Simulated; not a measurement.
# From a trial cell to the properties of PaTe in the rocksalt structure

Computed with an electronic-structure code (plane waves, PAW, 420 eV cutoff): PBEsol, scalar-relativistic, collinear spin, Γ-centred 10×10×10 mesh, 0.05 eV Gaussian smearing. The datasets are the program's generated set soft_2.

The cell was built from a prototype; rock salt is the usual structure of such lanthanide and actinide compounds.

Starting cell:

```yaml
crystal:
  lattice:
    - [0.00000, 3.33331, 3.33331]
    - [3.33331, 0.00000, 3.33331]
    - [3.33331, 3.33331, 0.00000]
  atoms:
    - { symbol: Pa, position: [0.50000, 0.50000, 0.50000] }
    - { symbol: Te, position: [0.00000, 0.00000, 0.00000] }
```

Starting moments (μB, in the order of the atoms): 2.0, 0.0.

The first steps of the search for zero pressure:

```
run   level  k-mesh        kind  V (Å³/atom)  P (GPa)  gap on the mesh (eV)  largest moment (μB)
  1  PBEsol   6×6×6  fixed cell        37.04    -12.9                 metal                 1.53
```

(1) At which volume does PBEsol reach zero pressure?

Answer:

(1) 27.63 Å³/atom, about 25.4 % under the start.

The steps that followed:

```
run   level    k-mesh        kind  V (Å³/atom)  P (GPa)  E − E(final) (meV/atom)  gap on the mesh (eV)  largest moment (μB)
  2  PBEsol     6×6×6  fixed cell        35.18    -12.1                        –                 metal                 1.37
  3  PBEsol     6×6×6  fixed cell        33.43    -11.0                        –                 metal                 1.15
  4  PBEsol     6×6×6  fixed cell        31.75     -9.8                        –                 metal                 0.53
  5  PBEsol     6×6×6  fixed cell        30.17     -7.1                        –                 metal                 0.42
  6  PBEsol     6×6×6  fixed cell        28.66     -3.3                        –                 metal                 0.40
  7  PBEsol     6×6×6  fixed cell        27.65      0.1                        –                 metal                 0.39
  8  PBEsol  10×10×10  fixed cell        27.65     -0.1                      0.0                 metal                 0.00
  9  PBEsol  10×10×10  fixed cell        27.54      0.3                      0.1                 metal                 0.00
 10  PBEsol  10×10×10  fixed cell        27.63      0.0                      0.0                 metal                 0.00
```

The final structure (symmetry read at 0.01 Å). It takes space group Fm-3m (No. 225, cubic). The conventional cell has a = 6.046 Å, b = 6.046 Å, c = 6.046 Å, α = 90.00°, β = 90.00°, γ = 90.00°. Pa (site symmetry m-3m) has 6 Te at 3.02 Å as nearest neighbours. Te (site symmetry m-3m) has 6 Pa at 3.02 Å as nearest neighbours. (Shells end 15 % past the nearest neighbour.)

At the final geometry the gap, band path included, is zero (metallic) and no site carries a moment. The equation of state gives B0 = 102 GPa and B0′ = 4.8. Against the elements' standard states, run alike and uncorrected, the formation energy is -0.57 eV/atom. The runs in the table took roughly 5 core-minutes.

**Why it comes out so.**

The calculation's cell holds 29 valence electrons, an odd number. Without magnetic order each band takes two, so one stays part-filled and the crystal must be a metal. (Only strong correlation, outside this picture, could make a Mott insulator of it.)

Scalar-relativistic only: spin–orbit splittings of the heavy atoms' levels are missing. The starting moments died out; a magnetic state reached from other starts isn't excluded.
